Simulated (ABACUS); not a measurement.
A self-consistent single point of CdSe (F-43m, 2 atoms in the cell; from Materials Project mp-2691, changed as shown).

```xyz
2
Lattice="0.0000 3.0805 3.0805 3.0805 0.0000 3.0805 3.0805 3.0805 0.0000" Properties=species:S:1:pos:R:3 pbc="T T T"
Cd     0.0000     0.0000     0.0000
Se     4.6207     4.6207     4.6207
```

Computed with PBE, PseudoDojo 0.5 standard norm-conserving PBE (tails mended) pseudopotentials (plane waves; ABACUS).

ABACUS settings:

```
setting                                                               value
---------------  ----------------------------------------------------------
KPT                                                       Gamma 8 8 8 0 0 0
basis_type                                                               pw
ecutwfc                                                              102 Ry
smearing_method                                                    gaussian
smearing_sigma                                                0.00367493 Ry
potentials       PseudoDojo 0.5 standard norm-conserving PBE (tails mended)
symmetry                                                                  1
symmetry_prec                                                         1e-05
ks_solver                                                                cg
scf_nmax                                                                100
scf_thr                                                          1.0e-09 Ry
mixing_type                                                         broyden
```

**Question.** Estimate, at this level of theory: gap on the k-point mesh and pressure.

**Answer.** The run gave:

| Quantity | Value |
|---|---|
| Gap on the k-point mesh | 0.53 eV |
| Pressure | 0.79 GPa |

Gaps are taken between levels on the mesh.

For comparison: a first run was changed to give this one (volume scaled by 1.01), and from it to this one the free energy drops by 1.9 meV/atom, the pressure goes from 1.28 to 0.79 GPa and the gap on the mesh goes from 0.549 to 0.529 eV.

The structure comes from a collection of computed structures, made at another level of theory; the collection holds predicted forms beside known ones.

Cost on one core: around 3 core-minutes (rough).

“Tails mended”: in these copies of the files the far tail of each local potential was reset to the Coulomb form.
